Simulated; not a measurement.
The relaxed structure here is a generated cell of Pb: the first start was made by a random draw of sites in a space group, and the end was not matched to a known phase here, so it may be hypothetical. Known forms of Pb include space group No. 225.

A relaxed structure of Pb. Space group P6/mmm (No. 191), AFLOW prototype A_hP1_191_a (A_f, as in Sn). Calculation: PBEsol (plane waves to 420 eV, PAW, scalar-relativistic).

```cif
data_Pb
_chemical_formula_sum 'Pb1'
_space_group_name_H-M_alt 'P 1'
_space_group_IT_number 1
_cell_length_a 3.34666
_cell_length_b 3.34666
_cell_length_c 3.20487
_cell_angle_alpha 90.000
_cell_angle_beta 90.000
_cell_angle_gamma 120.000
loop_
_space_group_symop_operation_xyz
  'x, y, z'
loop_
_atom_site_label
_atom_site_type_symbol
_atom_site_fract_x
_atom_site_fract_y
_atom_site_fract_z
_atom_site_occupancy
Pb1 Pb 0.00000 0.00000 0.00000 1
```

For Pb, the volume per atom comes out as 31.09 Å³ and the band gap is no gap (metallic). The density of states at the Fermi level is about 0.54 states/eV/atom (0.05 eV Fermi–Dirac broadening, 16×16×15 k-mesh) and the shortest distances comes out as Pb–Pb 3.20 Å. The k-mesh comes out as 16×16×15.

No spin polarisation in the result.

The run could not lose the symmetry of its start: the end is stationary, and may be a saddle point rather than a minimum.
